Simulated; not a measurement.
Polymorphs of Sc2As

These are results of DFT PBE, scalar-relativistic, plane waves, PAW, not measurements. Settings: cutoff 420 eV, Γ-centred meshes spaced at most about 0.3 Å⁻¹, and about 0.25 Å⁻¹ or finer for metals (2π included), Gaussian smearing. Spin is collinear in cells that carry moments; the others ran without spin or lost their moments.

The zero of energy is the elements' standard structures at the same level; no fitted shifts are applied.

All energies are static (0 K, no zero-point motion). The comparison covers the computed candidates alone. The reference form of As is held partly by dispersion forces, which this level lacks. The magnetic state reached may not be the lowest.

Invented guesses were relaxed alike, and ends that match in structure, energy and magnetic state were merged. ΔE counts from the first row. Coordination counts As atoms around Sc (those within 1.25 times the shortest such distance or 1.15 times the sum of covalent radii, 1.27 where that leaves under three; a slash parts the counts of unlike sites). The ends were matched against large subsets of the Crystallography Open Database and the Materials Project, so a missing match doesn't prove that a structure is unreported.

```csv
#,reached from,type and space group,atoms,Å³/atom,coordination,ΔE (meV/atom),gap on mesh (eV),moments,in databases
1,Fe2P type (P-62m),"Fe2P, P-62m (No. 189)",9,20.1,Sc 4/5,0,0.00,none,no match
2,AlB2 type (P6/mmm),P6/mmm (No. 191),3,19.8,Sc 6,920,0.00,none,no match
3,Cu2Se type (F-43m),F-43m (No. 216),3,24.0,Sc 4/6,984,0.00,"parallel, 1.0 μB",no match
```

The lowest: Space group P-62m (No. 189), hexagonal, a = 7.347 Å, c = 3.863 Å. Around Sc on its first site lie 4 As at 2.72–2.76 Å and 8 Sc at 3.15–3.31 Å; Sc on its second site has 5 As at 2.95–2.96 Å and 6 Sc at 3.15–3.23 Å; As on a site of symmetry -6 is surrounded by 3 Sc at 2.76 Å and 6 Sc at 2.96 Å; As on a site of symmetry -62m is surrounded by 6 Sc at 2.72 Å and 3 Sc at 2.95 Å. Its energy over the elements is −0.96 eV/atom. It lies below the elements, which doesn't yet make it stable against other compounds or structures. An observed structure of this formula, if there is one, may be missing.

Space group P-62m (No. 189). a = 7.347 Å, b = 7.347 Å, c = 3.863 Å, α = 90.00°, β = 90.00°, γ = 120.00°
```csv
atom,site,symmetry,x,y,z
Sc,3f,m2m,0.2600,0.0000,0.0000
Sc,3g,m2m,0.5981,0.0000,0.5000
As,2c,-6..,0.3333,0.6667,0.0000
As,1b,-62m,0.0000,0.0000,0.5000
```

The second: Space group P6/mmm (No. 191), hexagonal, a = 4.826 Å, c = 2.942 Å. Sc has 5 Sc at 2.79–2.94 Å and 6 As at 3.15 Å; As has 2 As at 2.94 Å and 12 Sc at 3.15 Å. Counting As atoms around Sc, the first has Sc 4/5 and the second has Sc 6. Cells relaxed within their symmetry can be saddle points.

```cif
data_structure
_symmetry_space_group_name_H-M 'P 1'
_symmetry_Int_Tables_number 1
_cell_length_a 4.8257
_cell_length_b 4.8257
_cell_length_c 2.9418
_cell_angle_alpha 90.000
_cell_angle_beta 90.000
_cell_angle_gamma 120.000
_cell_volume 59.33
loop_
_atom_site_label
_atom_site_type_symbol
_atom_site_fract_x
_atom_site_fract_y
_atom_site_fract_z
_atom_site_occupancy
Sc1 Sc 0.33333 0.66667 0.50000 1
Sc2 Sc 0.66667 0.33333 0.50000 1
As1 As 0.00000 0.00000 0.00000 1
```

Some candidate types were left out of the draw beforehand, so a known form may be missing.
